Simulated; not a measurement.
In DFT-PBE with PAW potentials, Re in the dhcp (α-La type) structure (P6_3/mmc) relaxes to a = 2.776 Å, c = 8.957 Å. Re on 2a has 12 nearest neighbours from 2.75 Å (cuboctahedral); Re on 2c has 12 nearest neighbours from 2.75 Å (anticuboctahedral).

Electronic character: metallic (no gap). Gap from PBE with spin–orbit coupling: none (metallic).

The bulk modulus is 364 GPa.

The first step of the workflow began from a Materials Project structure, measured or hypothetical. Its sites differ from those of the usual phase in this space group: another stacking or structure type. Symmetry was held in the PBE relaxation; whether a distortion lowers the energy is not shown. The run is not spin-polarised. Axis ratios of metals converge slowly with the k-mesh, so a and c are less sure than the volume. Scalar-relativistic: spin–orbit coupling is off unless named, which matters more the heavier the elements.

Potentials: the later of the program's two PAW sets.
